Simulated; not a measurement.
Q: YB2 in space group P6/mmm (No. 191; Y on 1a, B on 2d) is relaxed with plane-wave PAW LDA. What lattice parameters of the conventional cell result?

A: a = 3.247 Å, c = 3.799 Å.

Q: Is it a metal or does it have a gap at this level?

A: No gap at this level.

The workflow started from a Materials Project entry (that database holds measured and hypothetical structures alike); the Crystallography Open Database files this formula in space group No. 191, but the cells were not matched. Its standing as an ambient phase is unchecked. The cell was relaxed with LDA under the symmetry of its start; of distortions, only those at the zone centre were tested. No spin polarisation was allowed. Spin–orbit coupling is left out wherever it is not named.

Potentials: the later of the program's two PAW sets.
